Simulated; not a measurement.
Consider the following.

B₂CO:
```
B2CO
1.0
    2.64472     0.00000     0.00000
    0.00000     2.64472     0.00000
    0.00000     0.00000     3.65108
B C O
2 1 1
Cartesian
  0.00000   1.32236   0.83740
  1.32236   0.00000   2.81368
  0.00000   0.00000   0.00000
  1.32236   1.32236   1.82554
```

This is the PBEsol-relaxed structure.

**Question.** All from DFT-PBEsol with PAW potentials, unless another level is named. Give the electronic dielectric constant ε∞ (DFPT).

**Answer.** 5.07 (xx = yy), 5.20 (zz).

**Question.** What about the Born charges (a third of the trace)?

**Answer.** B +2.05, C -1.97, O -2.12 e.

**Question.** And the largest static χ(2) component?

**Answer.** 8.7 pm/V.

Space group P-4m2. The start of the workflow was typed in or built on a structure type; neither database checked (COD, Materials Project) lists it. Its standing as an ambient phase is unchecked. Symmetry was held in the PBEsol relaxation; its stability against distortions is not shown here.

Potentials: the earlier of the program's two PAW sets. The files were generated under PBE; for other functionals the program regenerates the frozen cores, and for LDA and PBEsol the local potential too.
